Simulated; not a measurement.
**YNb₆Sn₆ — quadrupolar parameters**

The cell is a diffraction structure from the COD, its atoms then relaxed with PBE in this cell.

```
CELL_PARAMETERS angstrom
5.74980 0.00000 0.00000
-2.87490 4.97947 0.00000
0.00000 0.00000 9.50030
ATOMIC_POSITIONS crystal
Y 0.00000 0.00000 0.50000
Nb 0.50000 0.00000 0.25080
Nb 0.50000 0.50000 0.25080
Nb 0.00000 0.50000 0.25080
Nb 0.00000 0.50000 0.74920
Nb 0.50000 0.50000 0.74920
Nb 0.50000 0.00000 0.74920
Sn 0.00000 0.00000 0.16970
Sn 0.00000 0.00000 0.83030
Sn 0.66667 0.33333 0.00000
Sn 0.33333 0.66667 0.00000
Sn 0.66667 0.33333 0.50000
Sn 0.33333 0.66667 0.50000
```

Atom numbers follow the list; atoms alike are taken as one site, whose name carries the number of the first.

The numbers come from a DFT calculation (r2SCAN, plane waves and PAW, scalar-relativistic, 500 eV cutoff, Γ-centred 7×7×4 k-points, Fermi–Dirac smearing 0.05 eV).

C_Q = eQV_zz/h, which is 24.18 MHz for Q = 1 b and V_zz = 10²¹ V/m²; η = (V_xx − V_yy)/V_zz. Directions are in the Cartesian axes of the cell vectors above, for the atom listed; none is given where the gradient is under 0.02 or η is above 0.95.

Question: Give the quadrupolar parameters of the distinct sites.

Answer: 

| site | first atom | first shell | V_zz (10²¹ V/m²) | η | direction of V_zz (x, y, z) |
| --- | --- | --- | --- | --- | --- |
| Y | 1 | 8 Sn at 3.14–3.32 Å, 12 Nb at 3.72 Å | -2.95 | 0.00 | 0.00 0.00 1.00 |
| Nb | 2 | 4 Nb at 2.87 Å, 6 Sn at 2.89–2.98 Å | -11.21 | 0.88 | 0.00 1.00 0.00 |
| Sn8 | 8 | 6 Nb at 2.98 Å, 1 Y at 3.14 Å, 7 Sn at 3.22–3.69 Å | 16.20 | 0.00 | 0.00 0.00 1.00 |
| Sn10 | 10 | 6 Nb at 2.90 Å | -26.5 | 0.00 | 0.00 0.00 1.00 |
| Sn12 | 12 | 6 Nb at 2.89 Å, 3 Sn at 3.32 Å, 3 Y at 3.32 Å | -20.9 | 0.00 | 0.00 0.00 1.00 |

An axis of threefold or higher order runs through Y, Sn8, Sn10 and Sn12, so V_zz lies along it and η is zero.

With no gap above 0.1 eV, as in a metal, the gradients can converge slowly in k. Without spin–orbit coupling (the program notes it for Nb, Sn and Y) the gradients can shift by some per cent, and by up to a factor of two, as the program warns. With these PAW files V_zz is typically within 2 to 3 % of all-electron values, but misses above 10 % occur on Sn.

The run took 2.5 min of wall time (2.5 min of CPU time) and 1.4 GiB at its peak, on 1 thread of Arm Neoverse V1 (aarch64; 28 cores open to the job, memory cap 3.0 GiB, no GPU), a shared host with a load of 0.9 a core.
